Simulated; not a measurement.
A starting guess for Cr2N:

```xyz
3
Lattice="2.6726 0.0000 0.0000 -1.3363 2.3145 0.0000 0.0000 0.0000 4.3114" Properties=species:S:1:pos:R:3 pbc="T T T"
N      0.0000     0.0000     0.0000
Cr     0.0000     1.5430     1.0865
Cr     1.3363     0.7715     3.2249
```
Starting moments (μB, in the order of the atoms N Cr Cr): 0.0 3.0 3.0.

**Question.** What pressure and largest force component does the unnamed program at the PBE level (PAW) find here?

**Answer.** 32.0 GPa and 1.44 eV/Å.

**Question.** Cell and atoms are relaxed under the start's symmetry. What changes?

**Answer.** The volume grows by 10.0 % and the energy changes by -92 meV/atom; space group P-3m1. Structure at the end of this first relaxation, on a coarse k-mesh:
```xyz
3
Lattice="2.8302 0.0000 0.0000 -1.4151 2.4510 0.0000 0.0000 0.0000 4.2299" Properties=species:S:1:pos:R:3 pbc="T T T"
N      0.0000     0.0000     0.0000
Cr     0.0000     1.6340     1.0448
Cr     1.4151     0.8170     3.1850
```

The cell is a constructed one: a structure type filled with these elements; neither database checked (COD, Materials Project) lists it. COD files the formula under space group No. 162, so this cell is another polymorph or a model. Its standing as an ambient phase is unchecked. The cell was relaxed with PBE under the symmetry of its start; its stability against distortions is not shown here. The run began with 3 μB on each Cr and ended weakly ferromagnetic, with about 0.12 μB on each; this is not shown to be the lowest magnetic state.

Potentials: the earlier of the program's two PAW sets.
